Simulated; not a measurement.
Data:

MoSe$_{2}$:
Space group R3m, hexagonal axes (No. 160); a = b = 3.321 Å, c = 22.972 Å, α = β = 90.00°, γ = 120.00°

| atom | site | symmetry | x | y | z |
|---|---|---|---|---|---|
| Mo | 3a | 3m | 0.0000 | 0.0000 | 0.3332 |
| Se | 3a | 3m | 0.0000 | 0.0000 | 0.5939 |
| Se | 3a | 3m | 0.0000 | 0.0000 | 0.7392 |
(The calculation used a cell of 3 atoms; values per cell refer to that cell.)

This is the PBE-relaxed structure.

**Question.** All from DFT-PBE with PAW potentials, unless another level is named. Give the band gap.

**Answer.** 1.45 eV (direct).

**Question.** Give the formation energy from the elements (no fitted shifts).

**Answer.** -685 meV/atom.

**Question.** And the weight of the valence-edge state by species (Voronoi cells)?

**Answer.** Mo 77 %, Se 23 %.

**Question.** What about the weight of the conduction-edge state by species (Voronoi cells)?

**Answer.** Mo 85 %, Se 15 %.

The first step of the workflow began from a Materials Project structure, measured or hypothetical; the Crystallography Open Database copy checked does not list it. It is not the phase usual at ambient conditions (space group No. 194). Symmetry was held in the PBE relaxation; its stability against distortions is not shown here. No spin polarisation was allowed. A crystal of weakly bound layers computed without a dispersion correction: the cell and the soft elastic constants depend strongly on that. The references are the lowest solids computed at this level, not always the standard phases. Scalar-relativistic: spin–orbit coupling is off unless named, which matters more the heavier the elements.

Potentials: the later of the program's two PAW sets.
